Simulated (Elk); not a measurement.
**Momentum density of Cd$_{3}$Pd (I4/mmm)**

```
CELL_PARAMETERS angstrom
-2.07102 2.07102 4.35339
2.07102 -2.07102 4.35339
2.07102 2.07102 -4.35339
ATOMIC_POSITIONS crystal
Cd 0.75000 0.25000 0.50000
Cd 0.25000 0.75000 0.50000
Cd 0.50000 0.50000 0.00000
Pd 0.00000 0.00000 0.00000
```

Conventional cell: a = 4.142 Å, b = 4.142 Å, c = 8.707 Å, α = 90.00°, β = 90.00°, γ = 90.00°. Cd (atom 1) has 8 Cd at 2.93 to 3.00 Å and 4 Pd at 3.00 Å as nearest neighbours. Cd (atom 3) has 4 Pd at 2.93 Å and 8 Cd at 3.00 Å as nearest neighbours. Around Pd (atom 4) lie 12 Cd at 2.93 to 3.00 Å.

Unless marked otherwise, the numbers come from PBEsol, all-electron APW+lo in Elk 11.2.3 with local patches, scalar-relativistic. k mesh 8×8×8, Fermi-Dirac smearing of 0.054 eV, RKmax 7.5. Cell and positions are as listed in the database, not relaxed. The structure is one entry of a database and needn't be the stable phase.

The momentum density of the 72 electrons in bands (cores left out) is summed up to 8 bohr⁻¹ and integrated over planes: J(p) = ∬ ρ(p) d²p⊥, in electrons a cell per bohr⁻¹, impulse approximation, no correlation correction.

What are the directional profiles (Cartesian directions)?

| p (bohr⁻¹) | J[x] | J[z] |
| --- | --- | --- |
| 0.00 | 21.998 | 21.817 |
| 0.25 | 21.049 | 21.041 |
| 0.50 | 18.888 | 19.021 |
| 0.75 | 15.791 | 15.729 |
| 1.00 | 14.002 | 14.002 |
| 1.25 | 12.154 | 12.192 |
| 1.50 | 10.050 | 10.024 |
| 1.75 | 8.104 | 8.123 |
| 2.00 | 6.362 | 6.383 |
| 2.25 | 4.768 | 4.729 |
| 2.50 | 3.518 | 3.528 |
| 2.75 | 2.581 | 2.593 |
| 3.00 | 1.852 | 1.829 |
| 3.25 | 1.308 | 1.308 |
| 3.50 | 0.935 | 0.940 |
| 3.75 | 0.673 | 0.667 |
| 4.00 | 0.489 | 0.487 |

How many electrons have |p| along the first direction under 4 bohr⁻¹?

Twice the area under J[x] is 66.64 (the cutoff trims the planes, and the coarse grid in p adds an error of a per cent or so) of 72; the rest lies at higher momentum, in the tails that orthogonality to the cores and any tightly bound shells give, or beyond the cutoff.

Keep in mind: coarse k mesh; this read-out of Elk was held against a second program or published values on a few crystals only; momentum cutoff trims the tails of tight shells; anisotropy of a metal carries mesh noise.

The Elk run behind this (4 atoms in its input, one SCF iteration) took 6.5 min (wall time) on 2 threads of Intel Xeon 6975P-C (Granite Rapids). Command: `OMP_NUM_THREADS=2 elk`. The host was shared with other jobs.
